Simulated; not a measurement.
Input and command of a plane-wave DFT calculation:

```yaml
crystal:
  lattice:
    - [1.4831671911, 0.856306977, 9.3924576642]
    - [-1.4831671911, 0.856306977, 9.3924576642]
    - [0.0, -1.712613954, 9.3924576642]
  atoms:
    - { symbol: Al, position: [0.3721465065, 0.3721465065, 0.3721465065] }
    - { symbol: Al, position: [0.6278534935, 0.6278534935, 0.6278534935] }
    - { symbol: Ag, position: [0.8829598014, 0.8829598014, 0.8829598014] }
    - { symbol: Ag, position: [0.1170401986, 0.1170401986, 0.1170401986] }
    - { symbol: H, position: [0.5, 0.5, 0.5] }
basis:
  ecutwfc: 420
kpoints:
  mp_grid: { grid: [12, 12, 12] }
hamiltonian:
  xc: pbe
scf:
  occupations: { method: gaussian, width: 0.1 }
output:
  forces: true
  stress: true
  eigenvalues: true
relax:
  adjacent_minimum: "off"
  f_tol: 0.025
  max_steps: 70
  cell: { stress_tol: 0.12 }
```

```bash
dft run input.yaml --threads 2 --pin off --max-ram 5120MiB --backend cpu --events-out ev --progress --plain --runs-dir out
```

Processor: Arm Neoverse V1, 2 threads, on a host shared with other jobs.

**Question.** How long does it run, and how much memory does it take?

**Answer.** About 66 s on 2 threads of Arm Neoverse V1 (shared host), peak memory 0.56 GiB. It solves 28 bands at 189 k points (the mesh reduced by the symmetry that the task leaves, which can be less than the crystal's) with about 1375 plane waves (on the last cell), in 41 SCF iterations over 7 ionic steps.
